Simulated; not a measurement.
Given:

GdMg:
```xyz
2
Lattice="3.8347 0.0000 0.0000 0.0000 3.8347 0.0000 0.0000 0.0000 3.8347" Properties=species:S:1:pos:R:3 pbc="T T T"
Gd     1.9173     1.9173     1.9173
Mg     0.0000     0.0000     0.0000
```
The run started spin-polarised and ended ferromagnetic.

This is the r²SCAN-relaxed structure.

**Question.** All from the unnamed program at the r²SCAN level (PAW), unless another level is named. Predict the formation energy from the elements (no fitted shifts).

**Answer.** -0.088 eV/atom.

**Question.** Give the density of states at the Fermi level.

**Answer.** 0.62 states/eV per atom (mean over ±0.08 eV).

Space group Pm-3m (CsCl type). The first step of the workflow began from a Materials Project structure, measured or hypothetical; the Crystallography Open Database files this formula in space group No. 221, but the cells were not matched. Whether it is the stable phase at ambient conditions was not checked. Symmetry was held in the r²SCAN relaxation; whether a distortion lowers the energy is not shown. The final state is ferromagnetic, chosen from 3 collinear starts compared on coarse meshes (ties went to the first, and starts can fall back to one state), not a proven ground state. The 4f shell is in the valence, and the state reached may lie above the lowest one. Other orbital occupations within this spin state were not tried. No Hubbard U is applied. The references are the lowest solids computed at this level, not always the standard phases. Spin–orbit coupling is left out wherever it is not named.

Potentials: the later of the program's two PAW sets.
